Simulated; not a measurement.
Question: CoPdO₂ in space group R-3m (No. 166; Pd on 3a, Co on 3b, O on 6c) is relaxed with the unnamed program at the r²SCAN level (PAW). What lattice parameters of the conventional cell result?

Answer: a = 2.826 Å, c = 17.754 Å.

Question: Give the free coordinates with the occupied sites.

Answer: In one choice of origin and axes:

```csv
atom,site,symmetry,x,y,z
Pd,3a,-3m,0.0000,0.0000,0.0000
Co,3b,-3m,0.0000,0.0000,0.5000
O,6c,3m,0.0000,0.0000,0.1126
```

Question: Is it a metal or does it have a gap at this level?

Answer: No gap at this level.

Symmetry was held in the r²SCAN relaxation. The workflow began spin-polarised and lost its moments. No Hubbard U is applied. The compound may be a true metal, but semilocal functionals without U, or a wrong spin order, can also close a gap. Spin–orbit coupling is left out wherever it is not named.

Potentials: the later of the program's two PAW sets.
